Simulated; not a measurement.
BP in space group P6_422 (No. 181; B on 3c, P on 3d) at seven volumes, plane-wave PAW PBEsol, shape and atoms relaxed at each. One row is withheld.

```tsv
V (Å³/atom)	P (GPa)
9.686	20.57
10.006	?
10.325	5.86
10.644	0.01
10.964	-5.05
11.283	-9.41
11.602	-13.17
```

Task: Fit the shown pressures and predict the withheld one.

Result: P = (3/2)B₀(x^(7/2) − x^(5/2))[1 + (3/4)(B′ − 4)(x − 1)] with x = (V₀/V)^(2/3). Least squares on the six rows gives V₀ = 10.645 Å³/atom, B₀ = 181 GPa, B′ = 3.93. At V = 10.006, x = 1.0421 and P = 12.65 GPa. The run itself gave 12.66 GPa.

The start of the workflow was typed in or built on a structure type; neither database checked (COD, Materials Project) lists it. It is not the phase usual at ambient conditions (space group No. 216). The PBEsol relaxation kept the symmetry of its start; of distortions, only those at the zone centre were tested.

Potentials: the earlier of the program's two PAW sets. The files were generated under PBE; for other functionals the program regenerates the frozen cores, and for LDA and PBEsol the local potential too.
